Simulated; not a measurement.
A model phase of Li is cubic.

Simulated powder pattern, Cu Kα, λ = 1.54184 Å (kinematic, ideal powder, no thermal factors, no anomalous dispersion; the 18 strongest lines at most, above 1 %, up to 2θ = 90°):

```
2θ (°)  I/Imax (%)
------  ----------
26.02          100
43.14           74
51.08           45
62.66           12
69.03           17
79.11           23
84.98           12
```

Question: Assign Miller indices and find the cell.

Answer: With 1/d² = (h² + k² + l²)/a², the values of sin²θ stand in the ratios 3 : 8 : 11 : 16 : 19 : 24 : 27. Centring F, a = 5.9304 Å, b = 5.9304 Å, c = 5.9304 Å, α = 90.00°, β = 90.00°, γ = 90.00°. Lines: 26.02° (111), 43.14° (220), 51.08° (311), 62.66° (400), 69.03° (331), 79.11° (422), 84.98° (511)+(333). The structure behind the pattern has space group Fd-3m, origin choice 1 (No. 227); the lines alone need not fix it.

Cell and atoms are relaxed ones (r2SCAN, not spin-polarised, no dispersion term). These elements were put into this structure type; it need not be a real phase. By spglib and pymatgen, symprec 0.01 Å.
